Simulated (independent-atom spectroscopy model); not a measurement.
X-ray reflectivity of ZnO / SiO₂

Calculated: specular X-ray reflectivity by Parratt recursion with Névot-Croce roughness and Henke factors; no beam divergence or background; θ is the grazing angle of incidence, not 2θ. Photon energy 17479.3 eV; layers from the top.

```
layer  density (g/cm³)  thickness (nm)  roughness of its top (nm)
  ZnO              5.2            52.2                       0.34
 SiO₂              2.2       substrate                       0.25
```

| θ (°) | log₁₀ R |
| --- | --- |
| 0.06 | -0.01 |
| 0.07 | -0.02 |
| 0.08 | -0.02 |
| 0.09 | -0.03 |
| 0.1 | -0.03 |
| 0.11 | -0.04 |
| 0.12 | -0.05 |
| 0.13 | -0.06 |
| 0.14 | -0.10 |
| 0.15 | -0.35 |
| 0.16 | -0.57 |
| 0.17 | -1.06 |
| 0.18 | -0.95 |
| 0.19 | -1.63 |
| 0.2 | -1.16 |
| 0.21 | -1.66 |
| 0.22 | -1.75 |
| 0.23 | -1.48 |
| 0.24 | -2.05 |
| 0.25 | -2.06 |
| 0.26 | -1.73 |
| 0.27 | -2.16 |
| 0.28 | -2.52 |
| 0.29 | -1.99 |
| 0.3 | -2.18 |
| 0.31 | -2.96 |
| 0.32 | -2.33 |
| 0.33 | -2.24 |
| 0.34 | -2.82 |
| 0.35 | -2.86 |
| 0.36 | -2.41 |
| 0.37 | -2.61 |
| 0.38 | -3.41 |
| 0.39 | -2.76 |
| 0.4 | -2.60 |
| 0.41 | -3.07 |
| 0.42 | -3.42 |
| 0.43 | -2.80 |
| 0.44 | -2.86 |
| 0.45 | -3.59 |
| 0.46 | -3.29 |
| 0.47 | -2.92 |
| 0.48 | -3.16 |
| 0.49 | -3.99 |
| 0.5 | -3.26 |
| 0.51 | -3.08 |
| 0.52 | -3.50 |
| 0.53 | -4.01 |
| 0.54 | -3.29 |
| 0.55 | -3.27 |

The reflectivity stays below one half from 0.15° on. Away from its ends the grid shows 12 minima deeper than 0.02 in log₁₀ R, and log₁₀ R is -3.3 at 0.55°. Above the critical angle this step would barely resolve the fastest fringes.
